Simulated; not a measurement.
**Vacancy hop by nudged elastic band: LiMgN**

Input:

```yaml
crystal:
  lattice:
    - [7.07044248, 0.0, 0.0]
    - [0.0, 6.92744544, 0.0]
    - [0.0, 0.0, 4.95249008]
  atoms:
    - { symbol: Mg, position: [0.14372529, 0.12265081, 0.02253042] }
    - { symbol: Mg, position: [0.35599033, 0.37089241, 0.52101664] }
    - { symbol: Mg, position: [0.64535091, 0.11450603, 0.48042458] }
    - { symbol: Mg, position: [0.85644929, 0.37568987, 0.97462393] }
    - { symbol: Li, position: [0.09415771, 0.12645513, 0.52896385] }
    - { symbol: Li, position: [0.40549322, 0.3725555, 0.02658076] }
    - { symbol: Li, position: [0.59730879, 0.12705137, 0.97169842] }
    - { symbol: Li, position: [0.90569414, 0.38139166, 0.47111412] }
    - { symbol: "N", position: [0.37710246, 0.12395565, 0.26488557] }
    - { symbol: "N", position: [0.12305481, 0.37507501, 0.76211673] }
    - { symbol: "N", position: [0.88250415, 0.12020756, 0.23347122] }
    - { symbol: "N", position: [0.62305864, 0.37957962, 0.72459248] }
    - { symbol: Mg, position: [0.35441295, 0.87364278, 0.5228393] }
    - { symbol: Mg, position: [0.64580003, 0.62511455, 0.48231141] }
    - { symbol: Mg, position: [0.85582368, 0.87571997, 0.98069962] }
    - { symbol: Li, position: [0.0943698, 0.62542191, 0.5287229] }
    - { symbol: Li, position: [0.40616941, 0.87774258, 0.02767586] }
    - { symbol: Li, position: [0.59282217, 0.6248444, 0.96531318] }
    - { symbol: Li, position: [0.90793603, 0.87091072, 0.47100922] }
    - { symbol: "N", position: [0.37930393, 0.63011825, 0.27431674] }
    - { symbol: "N", position: [0.12246444, 0.87507111, 0.76883962] }
    - { symbol: "N", position: [0.88494958, 0.63280447, 0.22775426] }
    - { symbol: "N", position: [0.61583276, 0.86988106, 0.72838802] }
kpoints:
  mp_grid: { grid: [2, 2, 3] }
magnetization:
  spin_polarized: false
scf:
  occupations: { method: gaussian, width: 0.1 }
hamiltonian:
  pseudopotentials: { kind: paw }
  xc: lda
basis:
  ecutwfc: 420
neb:
  images: 3
  relax_end_points: true
  climbing: true
  f_tol: 0.1
  max_iterations: 40
  order_check: false
  final_atoms:
    - { symbol: Mg, position: [0.14372529, 0.12265081, 0.02253042] }
    - { symbol: Mg, position: [0.35599033, 0.37089241, 0.52101664] }
    - { symbol: Mg, position: [0.64535091, 0.11450603, 0.48042458] }
    - { symbol: Mg, position: [0.85644929, 0.37568987, 0.97462393] }
    - { symbol: Li, position: [0.09415771, 0.12645513, 0.52896385] }
    - { symbol: Li, position: [0.40549322, 0.3725555, 0.02658076] }
    - { symbol: Li, position: [0.59730879, 0.12705137, 0.97169842] }
    - { symbol: Li, position: [0.90569414, 0.38139166, 0.47111412] }
    - { symbol: "N", position: [0.37710246, 0.12395565, 0.26488557] }
    - { symbol: "N", position: [0.12305481, 0.37507501, 0.76211673] }
    - { symbol: "N", position: [0.88250415, 0.12020756, 0.23347122] }
    - { symbol: "N", position: [0.62305864, 0.37957962, 0.72459248] }
    - { symbol: Mg, position: [0.35441295, 0.87364278, 0.5228393] }
    - { symbol: Mg, position: [0.64580003, 0.62511455, 0.48231141] }
    - { symbol: Mg, position: [1.14302311, 0.62526345, 1.0177819] }
    - { symbol: Li, position: [0.0943698, 0.62542191, 0.5287229] }
    - { symbol: Li, position: [0.40616941, 0.87774258, 0.02767586] }
    - { symbol: Li, position: [0.59282217, 0.6248444, 0.96531318] }
    - { symbol: Li, position: [0.90793603, 0.87091072, 0.47100922] }
    - { symbol: "N", position: [0.37930393, 0.63011825, 0.27431674] }
    - { symbol: "N", position: [0.12246444, 0.87507111, 0.76883962] }
    - { symbol: "N", position: [0.88494958, 0.63280447, 0.22775426] }
    - { symbol: "N", position: [0.61583276, 0.86988106, 0.72838802] }
```

The command:

```bash
dft run input.yaml --threads 4 --pin off --max-ram 8192MiB --backend cpu --events-out ev --progress --plain --runs-dir out
```

Origin of the cell: a database entry, scaled a little.

The cell is 1×2×1 cells of LiMgN with one Mg taken out; atom 15 (Mg) hops into the empty site, 2.68 Å away before the end points are relaxed. All atoms were shaken by about 0.02 Å first.

Output (shortened):

```
SCF iter   1: F=—  HF=-17927.819213 eV  Δρ=1.39e-2  dr2=4.25e-1  defer=98
SCF iter   2: F=—  HF=-17927.692313 eV  Δρ=5.79e-3  dr2=9.31e-2  defer=110
SCF iter   3: F=—  HF=-17927.664502 eV  Δρ=1.41e-3  dr2=7.35e-3  defer=110
[… 4 lines left out …]
SCF iter   8: F=—  HF=-17927.662685 eV  Δρ=2.73e-5  dr2=2.80e-6  defer=110
SCF iter   9: F=—  HF=-17927.662684 eV  Δρ=9.17e-6  dr2=4.35e-7  defer=110
SCF iter  10: F=-17927.662684 eV  HF=-17927.662684 eV  Δρ=2.72e-6  dr2=4.99e-8
NEB iter   1: max|band force component| = 3.842e0 eV/Å  barrier→ = 6.0895 eV  barrier← = 6.0895 eV  Δτ_max = 0.1111 Å  (59 SCF iters)
NEB iter   2: max|band force component| = 2.681e0 eV/Å  barrier→ = 4.4759 eV  barrier← = 4.4759 eV  Δτ_max = 0.1960 Å  (27 SCF iters)
NEB iter   3: max|band force component| = 1.066e0 eV/Å  barrier→ = 2.8853 eV  barrier← = 2.8853 eV  Δτ_max = 0.1977 Å  (28 SCF iters)
NEB iter   4: max|band force component| = 4.569e-1 eV/Å  barrier→ = 2.4581 eV  barrier← = 2.4580 eV  CI = image 2  Δτ_max = 0.1994 Å  (27 SCF iters)
NEB iter   5: max|band force component| = 2.100e-1 eV/Å  barrier→ = 2.2848 eV  barrier← = 2.2848 eV  CI = image 2  Δτ_max = 0.1994 Å  (27 SCF iters)
NEB iter   6: max|band force component| = 1.939e-1 eV/Å  barrier→ = 2.1709 eV  barrier← = 2.1709 eV  CI = image 2  Δτ_max = 0.1953 Å  (27 SCF iters)
NEB iter   7: max|band force component| = 2.215e-1 eV/Å  barrier→ = 2.0865 eV  barrier← = 2.0865 eV  CI = image 2  Δτ_max = 0.1922 Å  (27 SCF iters)
NEB iter   8: max|band force component| = 2.386e-1 eV/Å  barrier→ = 2.0024 eV  barrier← = 2.0024 eV  CI = image 2  Δτ_max = 0.1935 Å  (26 SCF iters)
NEB iter   9: max|band force component| = 2.233e-1 eV/Å  barrier→ = 1.8930 eV  barrier← = 1.8930 eV  CI = image 2  Δτ_max = 0.1962 Å  (25 SCF iters)
NEB iter  10: max|band force component| = 1.780e-1 eV/Å  barrier→ = 1.8118 eV  barrier← = 1.8117 eV  CI = image 2  Δτ_max = 0.1321 Å  (25 SCF iters)
NEB iter  11: max|band force component| = 1.016e-1 eV/Å  barrier→ = 1.7686 eV  barrier← = 1.7686 eV  CI = image 2  Δτ_max = 0.0308 Å  (25 SCF iters)
NEB iter  12: max|band force component| = 6.446e-2 eV/Å  barrier→ = 1.7563 eV  barrier← = 1.7563 eV  CI = image 2  Δτ_max = 0.0273 Å  (22 SCF iters)
NEB iter  13: max|band force component| = 5.437e-2 eV/Å  barrier→ = 1.7526 eV  barrier← = 1.7526 eV  CI = image 2  Δτ_max = 0.0000 Å  (7 SCF iters)
--- NEB band (5 images, 13 band iterations, 352 SCF iterations, 363 more in tests of the images' electronic states and relaxations of end points) ---
  forward barrier  = 1.752562 eV
  backward barrier = 1.752556 eV
  lagrangian_above_aufbau_ev (what the smearing adds, to first order; not taken off the barriers): saddle image -0.027505 eV, end points -0.051337 and -0.051283 eV
  climbing image's point = of an order that was not read
  energies are F+E_penalty+E_count in eV, relative to image 0
  image     s (Å)  Δ vs image 0  max|band force component| (eV/Å)
      0    0.0000      0.000000                                 —
      1    1.9784      0.559250                          5.437e-2
  *   2    3.9717      1.752562                          3.067e-2
      3    5.9646      0.559182                          5.327e-2
      4    7.9429      0.000006                                 —
```

The converged band:

| image | path over all atoms (Å) | ΔF (eV) | Mg x | y | z (Å) |
| --- | --- | --- | --- | --- | --- |
| 0 | 0.00 | 0.000 | 6.18 | 5.97 | 4.85 |
| 1 | 1.98 | 0.559 | 6.27 | 5.88 | 4.88 |
| 2 | 3.97 | 1.753 | 7.07 | 5.19 | 4.95 |
| 3 | 5.96 | 0.559 | 7.87 | 4.51 | 5.02 |
| 4 | 7.94 | 0.000 | 7.97 | 4.41 | 5.05 |

Highest image (2), forces in eV/Å:

```xyz
23
Lattice="7.070 0.000 0.000 0.000 6.927 0.000 0.000 0.000 4.952" Properties=species:S:1:pos:R:3:forces:R:3 pbc="T T T" image=2
Mg    1.035    0.907    0.016    0.011   -0.002   -0.002
Mg    2.491    2.565    2.561    0.028   -0.011   -0.002
Mg    4.588    0.896    2.382   -0.028    0.011    0.002
Mg    6.043    2.554    4.927   -0.011    0.001    0.002
Li    0.694    0.828    2.500   -0.009    0.005   -0.016
Li    2.852    2.788    0.105   -0.007   -0.001   -0.006
Li    4.227    0.673    4.839    0.007    0.001    0.006
Li    6.385    2.634    2.443    0.009   -0.005    0.016
N     2.707    0.936    1.272    0.031    0.007    0.016
N     0.776    2.573    3.727    0.001    0.007   -0.006
N     6.302    0.889    1.216   -0.001   -0.007    0.007
N     4.371    2.526    3.672   -0.031   -0.007   -0.016
Mg    2.577    6.136    2.370    0.010   -0.005    0.010
Mg    4.502    4.253    2.573   -0.010    0.005   -0.010
Mg    7.075    5.194    4.948    0.000    0.000    0.000
Li    0.817    4.323    2.506   -0.002   -0.002   -0.014
Li    2.618    5.733   -0.155   -0.014   -0.018   -0.011
Li    4.460    4.656    5.099    0.014    0.018    0.011
Li    6.261    6.066    2.437    0.002    0.002    0.014
N     2.730    4.343    1.385    0.012    0.008    0.001
N     0.986    6.185    3.615    0.001    0.007    0.018
N     6.092    4.204    1.328   -0.001   -0.006   -0.019
N     4.348    6.046    3.558   -0.012   -0.008   -0.001
```

Barrier of this path: 1.75 eV forwards, 1.75 eV backwards, after 13 band iterations.

Caveats: no spin, though holes on the anions or broken bonds may carry moments; the k mesh is coarse if the cell is a metal; a small cell with a neutral vacancy and no spin, whose shape can make like sites unlike; the cell is held at a rescaled volume, and strain moves barriers; the hop was drawn among near neighbours and need not be the easiest path; few images and a loose tolerance, and neither the top nor the ends were tested for their order; another atom moves far along the path.

Time: 4.8 min on 4 threads of Arm Neoverse V2, with other jobs on the host, peak memory 1 GiB, from the program's own first density.
